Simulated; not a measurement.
ScRh₃N:
```
CELL_PARAMETERS angstrom
      4.07655     0.00000     0.00000
      0.00000     4.07655     0.00000
      0.00000     0.00000     4.07655
ATOMIC_POSITIONS crystal
  Sc 0.00000 0.00000 0.00000
  Rh 0.00000 0.50000 0.50000
  Rh 0.50000 0.00000 0.50000
  Rh 0.50000 0.50000 0.00000
  N  0.50000 0.50000 0.50000
```
The run is spin-polarised, with small parallel moments of about 0.2 μB on each Rh (0.74 μB per cell in all).

Relaxed with r²SCAN. Special points in fractions of this cell's reciprocal vectors: Γ (0.000, 0.000, 0.000); X (0.000, 0.500, 0.000); M (0.500, 0.500, 0.000); R (0.500, 0.500, 0.500).

List the band energies nearest the Fermi level at these points for DFT-r²SCAN with PAW potentials.

In eV from the Fermi level; about four levels below and three above (degenerate sets whole), none deeper than 8.9 eV; points with the same levels are listed once.

```tsv
k	below	above
Γ ↑	-0.31 -0.31 -0.31 -0.16	2.54 2.54 2.94
X ↑	-1.26 -0.79 -0.79 -0.31	1.36 1.36 2.08
M ↑	-1.89 -1.47 -1.13 -0.06	0.70 0.70 1.29
R ↑	-1.91 -1.91 -0.42 -0.42 -0.42	0.32 0.32 0.32
Γ ↓	-2.36 -2.36 -2.36 -1.70 -1.70	0.01 0.08 0.08 0.08
X ↓	-1.74 -1.74 -1.12 -0.42 -0.42	0.08 1.39 1.39
M ↓	-1.92 -1.54 -1.35 -1.15	0.34 0.97 0.97
R ↓	-1.81 -1.81 -0.14 -0.14 -0.14	0.28 0.28 0.28
```

Space group Pm-3m (anti-perovskite). The start of the workflow was typed in or built on a structure type; neither database checked (COD, Materials Project) lists it. Whether it is the stable phase at ambient conditions was not checked. Symmetry was held in the r²SCAN relaxation; its stability against distortions is not shown here. The final state is ferromagnetic, the only order run, not a proven ground state. Other orbital occupations within this spin state were not tried. No Hubbard U is applied. Spin–orbit coupling is left out wherever it is not named.

Potentials: the earlier of the program's two PAW sets. The files were generated under PBE; for other functionals the program regenerates the frozen cores, and for LDA and PBEsol the local potential too.
